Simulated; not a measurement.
SnTeO₃:
```
CELL_PARAMETERS angstrom
      3.24502     1.87351     4.54898
     -3.24502     1.87351     4.54898
      0.00000    -3.74703     4.54898
ATOMIC_POSITIONS crystal
  Sn 0.53073 0.53073 0.53073
  Sn 0.03073 0.03073 0.03073
  Te 0.81092 0.81092 0.81092
  Te 0.31092 0.31092 0.31092
  O  0.39879 0.15804 0.62862
  O  0.62862 0.39879 0.15804
  O  0.15804 0.62862 0.39879
  O  0.12862 0.65804 0.89879
  O  0.65804 0.89879 0.12862
  O  0.89879 0.12862 0.65804
```

Relaxed with r²SCAN. Special points in fractions of this cell's reciprocal vectors: Γ (0.000, 0.000, 0.000); T (0.500, 0.500, 0.500); H2 (0.720, 0.280, 0.500); H0 (0.500, -0.280, 0.280); L (0.500, 0.000, 0.000); S0 (0.390, -0.390, 0.000); S2 (0.610, 0.000, 0.390); F (0.500, 0.000, 0.500).

Q: List the band energies nearest the valence-band maximum at these points for r²SCAN (plane waves, PAW).

A: In eV from the valence-band maximum; about four levels below and three above (degenerate sets whole), none deeper than 8.9 eV; points with the same levels are listed once.

```
k                          below                above
--  ----------------------------  -------------------
Γ   -1.98 -1.98 -1.93 -0.40 0.00  3.05 3.05 5.00 5.00
T        -1.41 -1.41 -0.22 -0.22  3.72 3.72 3.72 3.72
H2       -1.44 -1.44 -0.31 -0.31  3.03 3.03 4.13 4.13
L        -1.48 -1.48 -0.45 -0.45  3.20 3.20 4.23 4.23
S0       -1.83 -1.53 -0.41 -0.20       2.69 3.29 3.68
F        -1.87 -1.80 -0.26 -0.11       2.72 3.44 3.70
```

Space group R3c. The start of the workflow was typed in or built on a structure type; neither database checked (COD, Materials Project) lists it. Whether it is the stable phase at ambient conditions was not checked. The cell was relaxed with r²SCAN under the symmetry of its start; its stability against distortions is not shown here. The volume moved by 26 % from the start of the relaxation. Spin–orbit coupling is left out wherever it is not named.

Potentials: the later of the program's two PAW sets.
